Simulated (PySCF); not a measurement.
Data sheet of Cl4Ti (SMILES [Cl][Ti]([Cl])([Cl])[Cl])

| quantity | value | level | conditions |
|---|---|---|---|
| dipole moment | 0.00 D | B3LYP/def2-TZVP, PySCF | [1] |
| dipole moment | 0.00 D | r2SCAN/def2-TZVP, PySCF | [1] |
| highest occupied level | -9.34 eV | B3LYP/def2-TZVP, PySCF | [1] |
| highest occupied level | -8.65 eV | r2SCAN/def2-TZVP, PySCF | [1] |
| mean static polarisability | 86.9 bohr³ | B3LYP/def2-TZVP, PySCF | [1] |
| mean static polarisability | 87.3 bohr³ | r2SCAN/def2-TZVP, PySCF | [1] |
| orbital gap | 5.34 eV | B3LYP/def2-TZVP, PySCF | [1] |
| orbital gap | 4.02 eV | r2SCAN/def2-TZVP, PySCF | [1] |

[1] gas phase, geometry B3LYP-D3(BJ)/def2-SVP.

Each value carries the errors of the level beside it; levels differ from row to row.
